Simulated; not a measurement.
PdCl$_{2}$:
```yaml
crystal:
  lattice:
    - [5.31982, 0.00000, 0.00000]
    - [0.00000, 3.80060, 0.00000]
    - [-1.88088, 0.00000, 6.05906]
  atoms:
    - { symbol: Pd, position: [0.00000, 0.00000, 0.50000] }
    - { symbol: Pd, position: [0.00000, 0.50000, 0.00000] }
    - { symbol: Cl, position: [0.26069, 0.25528, 0.31702] }
    - { symbol: Cl, position: [0.73931, 0.74472, 0.68298] }
    - { symbol: Cl, position: [0.73931, 0.75528, 0.18298] }
    - { symbol: Cl, position: [0.26069, 0.24472, 0.81702] }
```

This is the LDA-relaxed structure. Tensor components refer to the Cartesian frame of this cell.

### Question
All from LDA in a plane-wave PAW code, unless another level is named. Estimate the Bader charges.

### Answer
Pd +0.58, Cl -0.29 e.

### Question
And the Born charges (a third of the trace)?

### Answer
Pd +0.72, Cl -0.36 e.

### Question
Predict the electronic dielectric constant ε∞ (DFPT).

### Answer
6.00 (xx), 6.28 (yy), 9.78 (zz).

Space group P2_1/c. The workflow started from a Materials Project entry (that database holds measured and hypothetical structures alike); the Crystallography Open Database copy checked does not list it. COD files the formula under space group No. 58, so this cell is another polymorph or a model. Whether it is the stable phase at ambient conditions was not checked. The LDA relaxation kept the symmetry of its start; its stability against distortions is not shown here. The run is not spin-polarised. A crystal of weakly bound layers computed without a dispersion correction: the cell and the soft elastic constants depend strongly on that. Spin–orbit coupling is left out wherever it is not named.

Potentials: the later of the program's two PAW sets.
